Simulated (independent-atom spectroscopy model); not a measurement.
Model calculation of the refractive index n = 1 − δ + i β from Henke atomic scattering factors, independent atoms; the tables cover 30 eV to 30 keV.

The intended calculation: Er₆Fe₂₃, density 8.896 g/cm³, photon energy 524.9 eV.

Problem. This was typed. What does the program do?

```yaml
formula: Er6Fe23
density: 8.896   # g/cm3
photon_energy: 100000   # eV
```

Solution. It refuses the input: photon energy outside the tables. The typed 100000 eV is above 30 keV. The sound input gives δ = 3.235e-03 and β = 1.033e-03.
